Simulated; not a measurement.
Mn$_{3}$CuN:
```xyz
10
Lattice="3.7555 0.0000 0.0000 0.0000 5.2182 0.0000 0.0000 0.0000 5.3463" Properties=species:S:1:pos:R:3 pbc="T T T"
Mn     1.8777     1.3262     4.0538
Mn     1.8777     3.8920     4.0538
Mn     0.0000     0.0000     2.5445
Cu     0.0000     0.0000     5.3248
N      1.8777     0.0000     2.7352
Mn     1.8777     3.9353     1.3806
Mn     1.8777     1.2829     1.3806
Mn     0.0000     2.6091     5.2176
Cu     0.0000     2.6091     2.6516
N      1.8777     2.6091     0.0620
```
The run started spin-polarised and ended in a collinear antiferromagnetic order, with the cubic five-atom cell doubled for q = (1 1 0)/2.

Relaxed with PBEsol. Special points in fractions of this cell's reciprocal vectors: Γ (0.000, 0.000, 0.000); X (0.500, 0.000, 0.000); S (0.500, 0.500, 0.000); Y (0.000, 0.500, 0.000); Z (0.000, 0.000, 0.500); U (0.500, 0.000, 0.500); R (0.500, 0.500, 0.500); T (0.000, 0.500, 0.500).

Problem. List the band energies nearest the Fermi level at these points for plane-wave PAW PBEsol.

Solution. In eV from the Fermi level; about four levels below and three above (degenerate sets whole), none deeper than 8.9 eV; points with the same levels are listed once.

```json
[
 {"k": "Γ ↑", "below": "-0.64 -0.54 -0.21 -0.13", "above": "0.05 0.16 0.43"},
 {"k": "X ↑", "below": "-0.61 -0.46 -0.41 -0.13", "above": "0.06 0.07 0.70"},
 {"k": "S ↑", "below": "-0.47 -0.16 -0.13 -0.12", "above": "0.02 0.14 0.82"},
 {"k": "Y ↑", "below": "-0.95 -0.46 -0.18 -0.09", "above": "0.24 0.54 0.65"},
 {"k": "Z ↑", "below": "-0.64 -0.47 -0.29 -0.16", "above": "0.38 0.50 0.55"},
 {"k": "U ↑", "below": "-1.01 -0.64 -0.57 -0.57", "above": "0.10 0.51 0.63"},
 {"k": "R ↑", "below": "-0.64 -0.49 -0.49 -0.38", "above": "0.23 0.33 0.44"},
 {"k": "T ↑", "below": "-0.95 -0.88 -0.68 -0.02", "above": "0.14 0.33 0.43"}
]
```

Space group Amm2. The workflow started from a Materials Project entry (that database holds measured and hypothetical structures alike); the Crystallography Open Database copy checked does not list it. Its standing as an ambient phase is unchecked. Symmetry was held in the PBEsol relaxation, as lowered by the spin order; whether a distortion lowers the energy is not shown. Spin order of the final state: antiferromagnetic, chosen from 4 collinear starts compared on coarse meshes (ties went to the first, and starts can fall back to one state), not a proven ground state. No Hubbard U is applied. Point labels and valley counts follow the cell and symmetry of the run, lower than the named group.

Potentials: the later of the program's two PAW sets.
